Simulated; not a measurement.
BP:
```
BP
1.0
    3.18293     0.00000     0.00000
   -1.59147     2.75650     0.00000
    0.00000     0.00000     5.27533
B P
2 2
Direct
  0.66667   0.33333   0.50030
  0.33333   0.66667   0.00030
  0.66667   0.33333   0.87470
  0.33333   0.66667   0.37470
```

Relaxed with HSE06.

Task: Give charges and volumes of the independent atoms from Bader basins, HSE06 in a plane-wave PAW code.

Result: 

```
atom  Bader charge (e)  Bader volume (Å³)
----  ----------------  -----------------
B1               +0.65                6.4
P3               -0.65               16.8
```

Space group P6_3mc (wurtzite). The workflow started from a Materials Project entry (that database holds measured and hypothetical structures alike); the Crystallography Open Database copy checked does not list it. It is not the phase usual at ambient conditions (space group No. 216). The cell was relaxed with HSE06 under the symmetry of its start; its stability against distortions is not shown here.

Potentials: the earlier of the program's two PAW sets. The files were generated under PBE; for other functionals the program regenerates the frozen cores, and for LDA and PBEsol the local potential too.
